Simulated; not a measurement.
Q: Each is relaxed and computed with plane-wave PAW PBEsol. Which alone has a direct gap?
(A) Al3GaN4, P3m1 (Pearson symbol hP8)
(B) AlN, rock salt
(C) ZnSnN2, R-3m (Zn on 3a, Sn on 3b, N on 6c)
(D) SiBCN, R3m (B on 3a, N on 3a, Si on 3a, C on 3a)

A: A, Al3GaN4, P3m1 (Pearson symbol hP8). Al3GaN4: gap 3.28 eV (direct); SiBCN: gap 0.14 eV (indirect); AlN: gap 4.55 eV (indirect); ZnSnN2: gap 0.68 eV (indirect). Typed or built starts, not in the databases checked: Al3GaN4, P3m1 (Pearson symbol hP8); SiBCN, R3m (B on 3a, N on 3a, Si on 3a, C on 3a); ZnSnN2, R-3m (Zn on 3a, Sn on 3b, N on 6c). Not the usual ambient phase: AlN, rock salt. Unstable at this level: ZnSnN2, R-3m (Zn on 3a, Sn on 3b, N on 6c). All cells were relaxed under the symmetry of their starts (and spin orders); stability against distortions was not tested throughout. Scalar-relativistic: spin–orbit coupling is off unless named, which matters more the heavier the elements.

Potentials: the earlier of the program's two PAW sets. The files were generated under PBE; for other functionals the program regenerates the frozen cores, and for LDA and PBEsol the local potential too.
